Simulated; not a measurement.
TeMo (CsCl type, Pm-3m), a = b = c = 3.295 Å, α = β = γ = 90.00°.

Relaxed with PBEsol.

Question: Decompose the optical modes at the zone centre into irreducible representations, and say which are infrared and Raman allowed.

Answer: Point group m-3m: Γ_opt = T1u. Infrared: T1u. Raman: none.

Question: Assign frequencies (DFPT, PBEsol in a plane-wave PAW code).

Answer: T1u 147 cm⁻¹.

The start of the workflow was typed in or built on a structure type; neither database checked (COD, Materials Project) lists it. Whether it is the stable phase at ambient conditions was not checked. The PBEsol relaxation kept the symmetry of its start; of distortions, only those at the zone centre were tested. No spin polarisation was allowed. Its formation energy is positive at this level, so the cell may be metastable or incomplete. As this level gives no gap, phonon frequencies hold no LO–TO term and depend on the k-mesh and smearing (Fermi–Dirac, 0.1 eV here). Scalar-relativistic: spin–orbit coupling is off unless named, which matters more the heavier the elements.

Potentials: the earlier of the program's two PAW sets. The files were generated under PBE; for other functionals the program regenerates the frozen cores, and for LDA and PBEsol the local potential too.
